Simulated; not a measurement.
Li3Sb in space group P6_3/mmc (No. 194; Li on 4f, Li on 2b, Sb on 2c) is relaxed with plane-wave PAW HSE06. What lattice parameters of the conventional cell result?

a = 4.658 Å, c = 8.291 Å.

Give the free coordinates with the occupied sites.

In one choice of origin and axes:

```tsv
atom	site	symmetry	x	y	z
Li	4f	3m.	0.6667	0.3333	0.0878
Li	2b	-6m2	0.0000	0.0000	0.2500
Sb	2c	-6m2	0.3333	0.6667	0.2500
```

Is it a metal or does it have a gap at this level?

A gap of 0.92 eV, indirect.

The first step of the workflow began from a Materials Project structure, measured or hypothetical; the Crystallography Open Database files this formula in space group No. 194, but the cells were not matched. Its standing as an ambient phase is unchecked. The HSE06 relaxation kept the symmetry of its start; whether a distortion lowers the energy is not shown. The hybrid was solved on a coarse mesh, the path and, where they were found, the r²SCAN edge points; its band edges are the extreme levels among these. Spin–orbit coupling is left out wherever it is not named.

Potentials: the later of the program's two PAW sets.
